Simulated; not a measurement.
TiO2:
```
TiO2
1.0
    4.53823     0.00000     0.00000
    0.00000     5.49468     0.00000
    0.00000     0.00000     4.87967
Ti O
4 8
Cartesian
  2.26911   3.70963   3.65975
  2.26911   1.78505   1.21992
  0.00000   4.53239   1.21992
  0.00000   0.96229   3.65975
  3.30571   3.39681   0.39637
  1.23252   2.09787   4.48330
  3.50163   4.84521   2.83620
  1.03659   0.64947   2.04347
  1.03659   4.84521   4.48330
  3.50163   0.64947   0.39637
  1.23252   3.39681   2.04347
  3.30571   2.09787   2.83620
```

Relaxed with PBEsol. Special points in fractions of this cell's reciprocal vectors: Γ (0.000, 0.000, 0.000); X (0.500, 0.000, 0.000); S (0.500, 0.500, 0.000); Y (0.000, 0.500, 0.000); Z (0.000, 0.000, 0.500); U (0.500, 0.000, 0.500); R (0.500, 0.500, 0.500); T (0.000, 0.500, 0.500).

Q: List the band energies nearest the valence-band maximum at these points for the unnamed program at the PBEsol level (PAW).

A: In eV from the valence-band maximum; about four levels below and three above (degenerate sets whole), none deeper than 8.9 eV; points with the same levels are listed once.

| k | below | above |
|---|---|---|
| Γ | -0.53 -0.41 -0.01 0.00 | 2.72 2.72 2.87 |
| X | -0.50 -0.50 -0.25 -0.25 | 3.17 3.17 3.31 3.31 |
| S | -0.54 -0.54 -0.36 -0.36 | 3.03 3.03 3.04 3.04 |
| Y | -1.22 -1.22 -0.14 -0.14 | 2.83 2.83 3.29 3.29 |
| Z | -0.44 -0.44 -0.30 -0.30 | 2.66 2.66 3.10 3.10 |
| U | -0.50 -0.50 -0.50 -0.50 | 3.04 3.04 3.04 3.04 |
| R | -0.82 -0.82 -0.82 -0.82 | 3.06 3.06 3.06 3.06 |
| T | -0.45 -0.45 -0.45 -0.45 | 2.96 2.96 2.96 2.96 |

Space group Pbcn. This is a known high-pressure phase of the composition, computed here at zero pressure and temperature. The cell was relaxed with PBEsol under the symmetry of its start; its stability against distortions is not shown here. The run is not spin-polarised.

Potentials: the earlier of the program's two PAW sets. The files were generated under PBE; for other functionals the program regenerates the frozen cores, and for LDA and PBEsol the local potential too.
